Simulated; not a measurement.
YN (rock salt)

```xyz
4
Lattice="0.0000 4.8561 4.8561 2.4281 2.4281 4.8561 2.4281 2.4281 0.0000" Properties=species:S:1:pos:R:3 pbc="T T T"
Y      2.4281     7.2842     7.2842
Y      2.4281     4.8561     4.8561
N      0.0000     0.0000     0.0000
N      2.4281     4.8561     7.2842
```

The atoms are displaced by Q × the pattern below (from a DFPT mode at X = (0.5, 0.5, 0.0), largest move 1; Q in Å), at fixed cell. (q is in reciprocal vectors of the primitive cell; the cell shown is doubled to hold the pattern.)

```tsv
atom	x	y	z
Y1	0.000	0.000	-1.000
Y2	0.000	0.000	1.000
N3	0.000	0.000	0.558
N4	0.000	0.000	-0.558
```

Computed with PBEsol (plane waves to 420 eV, PAW, scalar-relativistic). k mesh 12×12×12 (Γ-centred), Fermi-Dirac smearing 0.05 eV. E stands for the smeared free energy. The relaxation of YN began in Pnma and ended in this group. YN is run without spin polarisation. YN was relaxed with its symmetry unable to fall. The zero of ΔE is the undisplaced structure.

```tsv
Q (Å)	ΔE (meV/cell)
-0.1000	194.8
-0.0833	133.7
-0.0667	withheld
-0.0500	47.3
-0.0333	20.9
-0.0167	5.2
0.0000	0.0
0.0167	5.2
0.0333	20.9
0.0500	47.3
0.0667	withheld
0.0833	133.7
0.1000	194.8
```

Task: Fit an even polynomial form (powers 2, 4) to the given rows and predict ΔE at Q = -0.0667.

Result: Least squares on the 11 given rows: ΔE = (18760)·Q² + (72100)·Q⁴, in meV/cell with Q in Å; root-mean-square residual 0.04 meV/cell. At -0.0667 the fit gives 84.9 meV/cell; the calculation gives 84.8 meV/cell, so the interpolation is off by 0.1 (+0.1 %). The quadratic term alone would give 83.5 meV/cell.

(A displaced cell: forces are minus the slopes of the energy, force constants its curvatures, and phonons follow from these.)
